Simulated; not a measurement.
Consider the following.

Starting cell, FeS2 (marcasite type, space group Pnnm):

```yaml
crystal:
  lattice:
    - [4.43883, 0.00000, 0.00000]
    - [0.00000, 5.40942, 0.00000]
    - [0.00000, 0.00000, 3.38966]
  atoms:
    - { symbol: Fe, position: [0.00000, 0.00000, 0.00000] }
    - { symbol: Fe, position: [0.50000, 0.50000, 0.50000] }
    - { symbol: S, position: [0.20628, 0.37517, 0.00000] }
    - { symbol: S, position: [0.70628, 0.12483, 0.50000] }
    - { symbol: S, position: [0.29372, 0.87517, 0.50000] }
    - { symbol: S, position: [0.79372, 0.62483, 0.00000] }
```

In this cell atom 3 (S, nearest neighbour Fe at 2.226 Å; its periodic images, 3.4 Å or more away, move with it) is moved by s along Cartesian x, unit vector (1.000, 0.000, 0.000); all other atoms and the cell stay fixed.

The numbers are results of PBE (plane waves to 420 eV, PAW, scalar-relativistic), not measurements. k mesh 6×5×8 (Γ-centred), Fermi-Dirac smearing 0.05 eV. The energy includes the smearing's −TS. As the smearing reaches across the gap at some points, energies and forces of such displacements shift with the k mesh and the smearing. FeS2 is run without spin polarisation. FeS2 was relaxed with its symmetry unable to fall. Relaxed FeS2 has the space group of a phase filed in the COD or a table of measured cells, and wasn't matched to it further. ΔE is measured from the undisplaced structure.

The scan covers s from -0.670 to 0.670 Å in 11 points.

### Question
Is this a single well or a double well?

### Answer
A single well with its minimum at or next to zero displacement.

### Question
Is the energy the same for displacements of ±0.670 Å, and if not, which side lies higher?

### Answer
Not even: the negative side lies higher at ±0.670 Å. With its periodic images moving along, the atom's site symmetry in this cell is m.

### Question
What force acts on the atom along the line at s = -0.670 Å?

### Answer
10.7 eV/Å.

### Question
What is the force constant k = d²E/ds² of this move at s = 0?

### Answer
13.0 eV/Å².

(For displaced atoms, the force is minus the slope of the energy, and its curvature is a force constant, which sets phonon frequencies.)
